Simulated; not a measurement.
Polymorphs of GeSe, each relaxed with the unnamed program at the LDA level (PAW):

A: rock salt (Fm-3m)
a = b = c = 5.5151 Å, α = β = γ = 90.00°

| atom | site | symmetry | x | y | z |
|---|---|---|---|---|---|
| Ge | 4a | m-3m | 0.0000 | 0.0000 | 0.0000 |
| Se | 4b | m-3m | 0.5000 | 0.5000 | 0.5000 |

B: Pnma
a = 10.628 Å, b = 3.832 Å, c = 4.202 Å, α = β = γ = 90.00°

| atom | site | symmetry | x | y | z |
|---|---|---|---|---|---|
| Ge | 4c | .m. | 0.1194 | 0.2500 | 0.1056 |
| Se | 4c | .m. | 0.3563 | 0.2500 | 0.0080 |

Order them by energy per atom at 0 K (lowest first) at the level LDA.

A (+0 meV/atom), B (+13 meV/atom)

Give each one's gap.

A no gap; B 0.26 eV.

Not the usual ambient phase: A. Weakly bound layers, chains or molecules computed without a dispersion correction, so cells and soft constants are ill determined: B. Unstable at this level: A. All cells were relaxed under the symmetry of their starts (and spin orders); stability against distortions was not tested throughout. Spin–orbit coupling is left out wherever it is not named.

Energies hold the estimated change up to a 700 eV cutoff; steps of a few meV lie near the error of the meshes.

Potentials: the earlier of the program's two PAW sets. The files were generated under PBE; for other functionals the program regenerates the frozen cores, and for LDA and PBEsol the local potential too.
